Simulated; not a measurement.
KF:
```
KF
1.0
    3.08321     0.00000     0.00000
    0.00000     3.08321     0.00000
    0.00000     0.00000     3.08321
K F
1 1
Direct
  0.00000   0.00000   0.00000
  0.50000   0.50000   0.50000
```

Tensor components refer to the Cartesian frame of this cell.

Q: Give the high-frequency dielectric tensor and the Born effective charge tensors of the independent atoms from DFPT, LDA (plane waves, PAW).

A: 
ε∞:
```
2.31  0.00  0.00
0.00  2.31  0.00
0.00  0.00  2.31
```
Z* of atom 1 (K), rows: field, columns: displacement, in e:
```
1.19  0.00  0.00
0.00  1.19  0.00
0.00  0.00  1.19
```
Z* of atom 2 (F), rows: field, columns: displacement, in e:
```
-1.19   0.00   0.00
 0.00  -1.19   0.00
 0.00   0.00  -1.19
```

Space group Pm-3m (CsCl type). The workflow started from a Materials Project entry (that database holds measured and hypothetical structures alike); the Crystallography Open Database copy checked does not list it. It is not the phase usual at ambient conditions (space group No. 225). Symmetry was held in the LDA relaxation; phonons on a q-mesh show no instability.

Potentials: the later of the program's two PAW sets.
